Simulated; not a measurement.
An input:

Input:
```yaml
crystal:
  lattice:
    - [4.9209128714, 0.0, 0.0]
    - [-2.4604564357, 4.2616355564, 0.0]
    - [0.0, 0.0, 5.4164038181]
  atoms:
    - { symbol: Si, position: [0.5310118318, 0.5310118318, 0.0] }
    - { symbol: Si, position: [0.4689881682, 0.0, 0.3333333333] }
    - { symbol: Si, position: [0.0, 0.4689881682, 0.6666666667] }
    - { symbol: O, position: [0.2690115132, 0.4132282154, 0.7846082367] }
    - { symbol: O, position: [0.5867717846, 0.8557832977, 0.11794157] }
    - { symbol: O, position: [0.1442167023, 0.7309884868, 0.4512749033] }
    - { symbol: O, position: [0.4132282154, 0.2690115132, 0.2153917633] }
    - { symbol: O, position: [0.8557832977, 0.5867717846, 0.88205843] }
    - { symbol: O, position: [0.7309884868, 0.1442167023, 0.5487250967] }
kpoints:
  mp_grid: { grid: [7, 7, 5] }
hamiltonian:
  xc: r2scan
  pseudopotentials: { kind: paw }
scf:
  occupations: { method: gaussian, width: 0.01 }
relax:
  f_tol: 0.01
  max_steps: 60
  cell: { stress_tol: 0.015 }
output: { eigenvalues: true }
```

How many symmetry operations and irreducible k-points will the run report?

6 operations, 32 of 245 k-points.

With a cutoff of 500 eV, how many plane waves at Γ?

2869.

It took about 50 core-seconds (a rough figure) on shared server cores.

Space group P3_121. Symmetry was held in the r²SCAN relaxation.

Potentials: the later of the program's two PAW sets.

The program is a plane-wave DFT code.
